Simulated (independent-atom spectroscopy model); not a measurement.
## Eu₂MgSi₂O₇: ion backscattering

Material: Eu₂MgSi₂O₇, density 4.859 g/cm³ (from a DFT-relaxed cell). Calculated for a thin film: kinematic factor at the mean atomic weight, Rutherford cross section in the laboratory frame with L'Ecuyer screening, area = atoms × cross section. Energy loss, isotope splitting and nuclear resonances are left out, resolution is ideal, and atoms about as light as the ion give no peak.

Input settings:

```yaml
task: "rbs"
elements: ["Eu", "Mg", "Si", "O"]
counts: [2, 1, 2, 7]
density: 4.859   # g/cm^3
ion: "He"
ion_energy: 2.3   # MeV
scattering_angle: 150   # deg
```

Conditions: 2.3 MeV ⁴He ions, scattering angle 150°.

```
energy (keV)  assignment  relative intensity  kinematic factor  cross section (b/sr)
         885           O                 5.1            0.3848                0.0643
        1237          Mg                 1.7            0.5376                 0.154
        1346          Si                 4.8            0.5852                 0.213
        2085          Eu               100.0            0.9064                  4.41
```

**Question.** How do the shares of the listed intensity compare with the atomic fractions?

**Answer.** Eu: 89.6 % of the intensity, 16.7 % of the atoms; O: 4.6 % of the intensity, 58.3 % of the atoms; Si: 4.3 % of the intensity, 16.7 % of the atoms; Mg: 1.6 % of the intensity, 8.3 % of the atoms. The Rutherford cross section grows roughly as Z².
